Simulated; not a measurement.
Input file for the program:

Input:
```yaml
crystal:
  lattice:
    - [0.0, 2.475, 2.475]
    - [2.475, 0.0, 2.475]
    - [2.475, 2.475, 0.0]
  atoms:
    - { symbol: Pb, position: [0.0, 0.0, 0.0] }
kpoints:
  mp_grid: { grid: [11, 11, 11] }
basis: { xc_grid: 2 }
hamiltonian:
  xc: pbe
  dispersion: d3bj
  pseudopotentials: { kind: paw }
scf:
  occupations: { method: gaussian, width: 0.1 }
relax:
  f_tol: 0.02
  max_steps: 150
  cell: {}
output: { eigenvalues: true }
```

Output (shortened):

```
Pseudopotential: Pb, paw, valence charge 14
Functional definition: PBE
Crystal: 1 atoms, lattice volume = 30.322 Å³
Basis set: ecut = 420 eV, 609 PW (Γ), exchange–correlation on 48×48×48 points (8 copies of the dense FFT grid, shifted against one another)
Bands: 11, of which v1, the nominal top of the filled ones, is band 7 counted from 1 (6 counted from 0)
Symmetry: 48 space group operations
Space group: Fm-3m (ITA 225), of the structure as read, at distance tolerance 3.1e-5 Å
k-points: 56 of 1331
SCF iter   1: F=—  HF=-11906.817591 eV  |F-HF|=—  |Δ(HF+E_count)|=         —  Δρ=4.26e-4  dr2=4.30e-5  ethr=1.77e-3  ⟨swp⟩=5.6  Hψ=4050  notcnv=0
preconditioner: auto → none
SCF iter   2: F=—  HF=-11906.817187 eV  |F-HF|=—  |Δ(HF+E_count)|=   4.03e-4  Δρ=3.79e-4  dr2=2.90e-5  ethr=3.07e-7  ⟨swp⟩=2.7  Hψ=1628  notcnv=0
SCF iter   3: F=—  HF=-11906.817195 eV  |F-HF|=—  |Δ(HF+E_count)|=   7.40e-6  Δρ=1.07e-4  dr2=2.75e-6  ethr=2.07e-7  ⟨swp⟩=2.5  Hψ=1030  notcnv=0
SCF iter   4: F=—  HF=-11906.817198 eV  |F-HF|=—  |Δ(HF+E_count)|=   2.75e-6  Δρ=4.59e-5  dr2=6.83e-7  ethr=1.96e-8  ⟨swp⟩=2.0  Hψ=708  notcnv=0
iter 5 did not close the SCF: its close was put off for the readings that it lacked (scf_convergence_deferred on its scf_iter line)
SCF iter   5: F=-11906.817197 eV  HF=-11906.817197 eV  |F-HF|=2.92e-8  |Δ(HF+E_count)|=   3.18e-7  Δρ=9.01e-6  dr2=2.70e-8  ethr=4.88e-9  ⟨swp⟩=2.4  Hψ=1024  notcnv=0
SCF iter   6: F=-11906.817197 eV  HF=-11906.817197 eV  |F-HF|=1.58e-9  |Δ(HF+E_count)|=   1.31e-8  Δρ=2.11e-6  dr2=1.30e-9  ethr=1.93e-10  ⟨swp⟩=4.0  Hψ=2825  notcnv=0
SCF 1 converged in 6 iterations: F = -11906.817197 eV  dr2 = 1.30e-9
relax step   1: F+E_penalty+E_count = -11906.81719732 eV  Δ(F+E_penalty+E_count) = +0.000e0 eV  max|allowed force component| = 0.000e0 eV/Å  Δτ_max = 0.0000 Å  P = +0.041 GPa  Ω = 30.322 Å³  (6 SCF iters, dr2 threshold 1.00e-7 eV, accepted)
Crystal: 1 atoms, lattice volume = 30.322 Å³
iter 1 solved again at ethr=9.97e-8 eV; its pass at ethr=3.10e-3 eV (dr2=1.40e-5 eV) is discarded
SCF iter   1: F=—  HF=-11906.817197 eV  |F-HF|=—  |Δ(HF+E_count)|=         —  Δρ=2.21e-6  dr2=1.39e-9  ethr=9.97e-8  ⟨swp⟩=3.6  Hψ=5914  notcnv=0
preconditioner: auto → none
SCF iter   2: F=—  HF=-11906.817197 eV  |F-HF|=—  |Δ(HF+E_count)|=   4.95e-7  Δρ=4.04e-7  dr2=2.40e-11  ethr=9.96e-12  ⟨swp⟩=2.2  Hψ=1018  notcnv=0
SCF iter   3: F=-11906.817197 eV  HF=-11906.817197 eV  |F-HF|=7.28e-12  |Δ(HF+E_count)|=  1.46e-11  Δρ=2.17e-7  dr2=6.98e-12  ethr=1.00e-12  ⟨swp⟩=7.2  Hψ=3099  notcnv=0
SCF 2 converged in 3 iterations: F = -11906.817197 eV  dr2 = 6.98e-12
relax step   2: F+E_penalty+E_count = -11906.81719732 eV  Δ(F+E_penalty+E_count) = -7.749e-10 eV  max|allowed force component| = 0.000e0 eV/Å  Δτ_max = 0.0000 Å  P = +0.041 GPa  Ω = 30.322 Å³  stress off target by 4.05e-2 GPa  SCF on the basis re-selected at …
basis re-selected at this cell: Δ(F+E_penalty+E_count) = -7.749e-10 eV, ΔP =  0.000 GPa vs the last step
dispersion: the relaxed geometry stands within reach of a switch of an atom's C6, across which e_disp changes (each atom's share, over what another start of …
SCF converged after 3 iterations
Stability not checked: this state was not tested for a lower state beside it, because too few of the mixer's solves of this state at the end of the SCF gave a …
Free energy (F): -11906.817197 eV
Harris-Foulkes:  -11906.817197 eV  (|F-HF|=7.28e-12)
Internal energy: -11906.815571 eV  (E = F + TS)
E sigma→0 (E₀):  -11906.816384 eV
Entropy (-TS):   -0.001626 eV (-1.626 meV/atom)
Fermi energy:    11.051906 eV
--- Per-component energies (eV) ---
  E_band       = -36.772318
  E_kinetic    = 289.092137
  E_local      = -1015.045778  (includes V_loc(G=0)·N_el)
  E_nonlocal   = 349.565182
  E_hartree    = 403.512514
  E_xc         = -220.873126
  E_vxc        = -132.627434  (∫ρ·V_xc dr)
  E_paw        = -10405.586418  (= ΣΔE_a)
  E_vpaw       = -334.781547  (= ΣTr[D̂ρ^β])
  E_aug_tail   = 0.000051  (compensation charges beyond the density's cutoff)
  E_ewald      = -1307.070316
  E_disp       = -0.409816  (pairwise vdW)
  E_smearing   = -0.001626  (= −TS)
  E_closure    = 0.000000  (closes the sum)
  Σ components = -11906.817197   (vs F -11906.817197, Δ=0.00e0)
  [band-id]    e_kinetic+e_local+e_nonlocal+2·e_hartree+e_vxc+e_vpaw+e_augmentation_tail = -36.772362   (vs E_band -36.772318, Δ=-4.36e-5)
--- Forces (eV/Å), atoms counted from 1 ---
  atom   1  Pb     0.00000000     0.00000000     0.00000000
  max |Σ_I F_I| component: 0.0 eV/Å
--- Stress (GPa, compression-positive) ---
        0.040501       0.000000       0.000000
        0.000000       0.040501       0.000000
        0.000000       0.000000       0.040501
  P = ⅓ Tr σ = 0.0405 GPa (0.405 kbar)
--- Band table (eV; the first three rows and the last of 56) ---
  k-point 0: bands = ["-6.1167", "-6.1167", "-6.1167", "-5.9769", "-5.9769", "-0.7823", "18.3856", "18.3856", "18.3856", "20.7174", "22.3141"]
  k-point 1: bands = ["-6.1169", "-6.1051", "-6.1051", "-5.9774", "-5.9774", "-0.6229", "16.6312", "18.1899", "18.1899", "20.4101", "23.0485"]
  k-point 2: bands = ["-6.1197", "-6.0845", "-6.0845", "-5.9679", "-5.9679", "-0.1450", "13.7944", "17.7328", "17.7328", "20.0877", "23.3622"]
  k-point 55: bands = ["-6.1222", "-6.0685", "-6.0223", "-5.9295", "-5.8154", "4.2847", "9.3434", "9.6424", "11.7551", "20.8712", "23.1571"]
--- Relaxed structure (1 steps of the walk, 1 accepted, 1 SCFs on fresh bases) ---
  F+E_penalty+E_count = -11906.81719732 eV   max|allowed force component| = 0.000e0 eV/Å   (the final SCF, on the basis selected at the relaxed cell)
  cell:  # Å, volume = 30.3218 Å³
    - [0.0, 2.475, 2.475]
    - [2.475, 0.0, 2.475]
    - [2.475, 2.475, 0.0]
  atoms:
    - { symbol: Pb, position: [0.0, 0.0, 0.0] }
```

Cost: roughly 4 core-seconds on shared cores.

The relaxation with PBE+D3(BJ) left the cell as it was given: its starting pressure of 0.041 GPa was already within the stress tolerance of 0.05 GPa. The printed lattice is thus the input's, near the minimum but not refined to it. The pairwise dispersion correction was not fitted to metals. Scalar-relativistic: spin–orbit coupling is off unless named, which matters more the heavier the elements.

Potentials: the later of the program's two PAW sets.

The program is a plane-wave DFT code.
